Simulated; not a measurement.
Here is the system:

CaO:
```cif
data_Ca4O4
_chemical_formula_sum 'Ca4 O4'
_space_group_name_H-M_alt 'F-43m'
_space_group_IT_number 216
_space_group_name_Hall 'F -4 2 3'
_cell_length_a 5.21286
_cell_length_b 5.21286
_cell_length_c 5.21286
_cell_angle_alpha 90.000
_cell_angle_beta 90.000
_cell_angle_gamma 90.000
loop_
_atom_site_label
_atom_site_type_symbol
_atom_site_symmetry_multiplicity
_atom_site_Wyckoff_symbol
_atom_site_fract_x
_atom_site_fract_y
_atom_site_fract_z
_atom_site_occupancy
Ca1 Ca 4 a 0.00000 0.00000 0.00000 1
O1 O 4 d 0.75000 0.75000 0.75000 1
```
(The calculation used a cell of 2 atoms; values per cell refer to that cell.)

This is the r²SCAN-relaxed structure.

Question: All from plane-wave PAW r²SCAN, unless another level is named. Predict the Bader charges.

Answer: Ca +1.52, O -1.52 e.

The start of the workflow was typed in or built on a structure type; neither database checked (COD, Materials Project) lists it. It is not the phase usual at ambient conditions (space group No. 225). Symmetry was held in the r²SCAN relaxation; its stability against distortions is not shown here.

Potentials: the later of the program's two PAW sets.
